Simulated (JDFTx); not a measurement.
An input for JDFTx (a modified build) (Na(0001), linear PCM (GLSSA13), water, 1 M KCl; bohr, hartree) and the course of its log:

```
lattice \
  6.9707654147 3.4853827073 0.0000000000 \
  0.0000000000 6.0368599482 0.0000000000 \
  0.0000000000 0.0000000000 47.9990435655
coords-type Lattice
ion Na 0.6666666668 0.6666666668 -0.1851138780 0
ion Na 0.0000000002 0.0000000002 -0.0617046260 0
ion Na 0.6666666668 0.6666666668 0.0617046260 0
ion Na 0.0000000002 0.0000000002 0.1851138780 0
ion-species pseudo/na_pbe_v1.5.upf
elec-cutoff 20 100
elec-ex-corr gga-PBE
coulomb-interaction Slab 001
coulomb-truncation-embed 0 0 0
kpoint-folding 6 6 1
elec-smearing Fermi 0.01
elec-n-bands 28
electronic-scf nIterations 100 energyDiffThreshold 1e-08
fluid LinearPCM
pcm-variant GLSSA13
fluid-solvent H2O
fluid-cation K+ 1
fluid-anion Cl- 1
fluid-minimize nIterations 400 knormThreshold 1e-11
wavefunction read vac.wfns
elec-initial-eigenvals vac.eigenvals
dump-name f0.$VAR
dump End State Ecomponents EigStats BandEigs Forces ElecDensity IonicPositions Fillings Kpoints Dtot FluidDebug BoundCharge FluidDensity
```

```
[one cycle in 5 is shown, and the last three; fluid-solver lines are left out]
	FillingsUpdate:  mu: -0.083311911  nElectrons: 36.000000
SCF: Cycle:  0   F: -190.691102259222930   dF: -1.062e-03   |Residual|: 3.200e-03   |deigs|: 1.038e-03
	FillingsUpdate:  mu: -0.062148198  nElectrons: 36.000000
SCF: Cycle:  5   F: -190.691511013003208   dF: +6.546e-04   |Residual|: 3.166e-03   |deigs|: 1.137e-02
	FillingsUpdate:  mu: -0.055261094  nElectrons: 36.000000
SCF: Cycle: 10   F: -190.685684583642342   dF: -3.486e-03   |Residual|: 8.726e-03   |deigs|: 3.539e-03
	FillingsUpdate:  mu: -0.077006970  nElectrons: 36.000000
SCF: Cycle: 15   F: -190.691382658983542   dF: +7.747e-04   |Residual|: 2.608e-03   |deigs|: 3.863e-03
	FillingsUpdate:  mu: -0.065243161  nElectrons: 36.000000
SCF: Cycle: 20   F: -190.692843689456822   dF: -1.447e-04   |Residual|: 1.664e-03   |deigs|: 3.646e-03
	FillingsUpdate:  mu: -0.063930454  nElectrons: 36.000000
SCF: Cycle: 25   F: -190.693784836499816   dF: -3.029e-03   |Residual|: 1.693e-03   |deigs|: 4.950e-03
	FillingsUpdate:  mu: -0.056875852  nElectrons: 36.000000
SCF: Cycle: 30   F: -190.689952913969364   dF: -1.237e-02   |Residual|: 4.527e-03   |deigs|: 5.984e-03
	FillingsUpdate:  mu: -0.061006032  nElectrons: 36.000000
SCF: Cycle: 35   F: -190.692524242334372   dF: -1.977e-03   |Residual|: 2.432e-03   |deigs|: 3.139e-03
	FillingsUpdate:  mu: -0.061840239  nElectrons: 36.000000
SCF: Cycle: 40   F: -190.692982867520669   dF: -2.430e-04   |Residual|: 1.820e-03   |deigs|: 2.534e-03
	FillingsUpdate:  mu: -0.062332402  nElectrons: 36.000000
SCF: Cycle: 45   F: -190.692507003167066   dF: +4.682e-04   |Residual|: 1.872e-03   |deigs|: 3.259e-03
	FillingsUpdate:  mu: -0.058577338  nElectrons: 36.000000
SCF: Cycle: 50   F: -190.689933655649014   dF: +2.450e-03   |Residual|: 4.597e-03   |deigs|: 4.073e-03
	FillingsUpdate:  mu: -0.060597100  nElectrons: 36.000000
SCF: Cycle: 55   F: -190.692047609155566   dF: -1.407e-04   |Residual|: 2.524e-03   |deigs|: 1.558e-04
	FillingsUpdate:  mu: -0.061874691  nElectrons: 36.000000
SCF: Cycle: 60   F: -190.692694004264979   dF: -2.512e-03   |Residual|: 1.768e-03   |deigs|: 7.761e-03
	FillingsUpdate:  mu: -0.060244303  nElectrons: 36.000000
SCF: Cycle: 65   F: -190.691226803021237   dF: -1.711e-04   |Residual|: 3.348e-03   |deigs|: 3.033e-04
	FillingsUpdate:  mu: -0.062878550  nElectrons: 36.000000
SCF: Cycle: 70   F: -190.693076826250916   dF: -8.753e-04   |Residual|: 1.523e-03   |deigs|: 5.794e-03
	FillingsUpdate:  mu: -0.062643215  nElectrons: 36.000000
SCF: Cycle: 75   F: -190.693161819969475   dF: -1.702e-03   |Residual|: 1.745e-03   |deigs|: 3.973e-03
	FillingsUpdate:  mu: -0.061309852  nElectrons: 36.000000
SCF: Cycle: 80   F: -190.692575692871515   dF: -1.354e-02   |Residual|: 3.045e-03   |deigs|: 1.659e-02
	FillingsUpdate:  mu: -0.060486544  nElectrons: 36.000000
SCF: Cycle: 85   F: -190.691523627147376   dF: -1.694e-03   |Residual|: 4.247e-03   |deigs|: 1.298e-03
	FillingsUpdate:  mu: -0.062256754  nElectrons: 36.000000
SCF: Cycle: 90   F: -190.692729605380180   dF: -1.471e-03   |Residual|: 1.926e-03   |deigs|: 6.768e-03
	FillingsUpdate:  mu: -0.062070783  nElectrons: 36.000000
SCF: Cycle: 95   F: -190.693030163091947   dF: -6.277e-03   |Residual|: 1.993e-03   |deigs|: 8.841e-03
	FillingsUpdate:  mu: -0.060139182  nElectrons: 36.000000
SCF: Cycle: 97   F: -190.690715579038311   dF: -5.457e-03   |Residual|: 5.033e-03   |deigs|: 2.667e-03
	FillingsUpdate:  mu: -0.062127744  nElectrons: 36.000000
SCF: Cycle: 98   F: -190.693078342530271   dF: -2.363e-03   |Residual|: 2.172e-03   |deigs|: 3.766e-03
	FillingsUpdate:  mu: -0.062455681  nElectrons: 36.000000
SCF: Cycle: 99   F: -190.693212576154167   dF: -1.342e-04   |Residual|: 2.116e-03   |deigs|: 6.576e-04
SCF: None of the convergence criteria satisfied after 100 iterations.
IonicMinimize: Iter:   0  F: -190.693212576154167  |grad|_K:  0.000e+00
IonicMinimize: Converged (|grad|_K<1.000000e-04).
```

This run gave no converged result. The electronic loop ended without meeting its threshold, so the last energy, levels and forces aren't results.
